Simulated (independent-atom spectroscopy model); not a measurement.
## X-ray reflectivity of WSe₂ / WS₂ / SiC

Model calculation of the specular X-ray reflectivity by Parratt recursion with Névot-Croce roughness and Henke factors; no beam divergence or background; θ is the grazing angle of incidence, not 2θ. Photon energy 8047.8 eV; layers from the top.

| layer | density (g/cm³) | thickness (nm) | roughness of its top (nm) |
| --- | --- | --- | --- |
| WSe₂ | 8.62 | 3.58 | 0.6 |
| WS₂ | 6.59 | 11.9 | 0.82 |
| SiC | 3.21 | substrate | 0.56 |

```
θ (°)  log₁₀ R
  0.1    -0.02
 0.15    -0.03
  0.2    -0.04
 0.25    -0.06
  0.3    -0.12
 0.35    -0.30
  0.4    -0.83
 0.45    -1.37
  0.5    -1.28
 0.55    -1.37
  0.6    -1.69
 0.65    -2.12
  0.7    -2.24
 0.75    -2.16
  0.8    -2.23
 0.85    -2.50
  0.9    -2.94
 0.95    -3.20
    1    -3.07
 1.05    -3.04
  1.1    -3.22
 1.15    -3.65
  1.2    -4.11
 1.25    -3.89
  1.3    -3.71
 1.35    -3.78
  1.4    -4.08
 1.45    -4.54
  1.5    -4.50
 1.55    -4.25
  1.6    -4.20
 1.65    -4.37
  1.7    -4.74
 1.75    -5.08
  1.8    -4.90
 1.85    -4.75
  1.9    -4.80
 1.95    -5.05
    2    -5.51
 2.05    -5.72
```

The reflectivity stays below one half from 0.35° on. Away from its ends the grid shows 6 minima deeper than 0.02 in log₁₀ R, and log₁₀ R is -5.7 at 2.05°.
